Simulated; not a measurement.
HgO in space group C2/c (No. 15; Hg on 4a, O on 4e) at seven volumes, the unnamed program at the PBE level (PAW), shape and atoms relaxed at each. One row is withheld.

```json
[
 {"V (Å³/atom)": "17.134", "P (GPa)": "2.21", "gap on the k-mesh (eV)": "1.31"},
 {"V (Å³/atom)": "17.699", "P (GPa)": "1.29", "gap on the k-mesh (eV)": "1.36"},
 {"V (Å³/atom)": "18.264", "P (GPa)": "0.54", "gap on the k-mesh (eV)": "1.41"},
 {"V (Å³/atom)": "18.829", "P (GPa)": "0.00", "gap on the k-mesh (eV)": "1.45"},
 {"V (Å³/atom)": "19.393", "P (GPa)": "?", "gap on the k-mesh (eV)": "?"},
 {"V (Å³/atom)": "19.958", "P (GPa)": "-0.68", "gap on the k-mesh (eV)": "1.51"},
 {"V (Å³/atom)": "20.523", "P (GPa)": "-0.85", "gap on the k-mesh (eV)": "1.54"}
]
```

**Question.** Fit the shown pressures and predict the withheld one.

**Answer.** P = (3/2)B₀(x^(7/2) − x^(5/2))[1 + (3/4)(B′ − 4)(x − 1)] with x = (V₀/V)^(2/3). Least squares on the six rows gives V₀ = 18.835 Å³/atom, B₀ = 15.3 GPa, B′ = 9.41. At V = 19.393, x = 0.9807 and P = -0.39 GPa. The run itself gave -0.40 GPa.

**Question.** Do the same for the gap.

**Answer.** A parabola in y = ln(V/V₀) gives E_g = 1.45 + (1.2)y + (-2)y² eV; at y = 0.0292 that is 1.48 eV. The run gave 1.48 eV.

The cell is a constructed one: a structure type filled with these elements; neither database checked (COD, Materials Project) lists it. COD files the formula under space group No. 44, 62, so this cell is another polymorph or a model. Its standing as an ambient phase is unchecked. The PBE relaxation kept the symmetry of its start; whether a distortion lowers the energy is not shown. Scalar-relativistic: spin–orbit coupling is off unless named, which matters more the heavier the elements.

Potentials: the later of the program's two PAW sets.
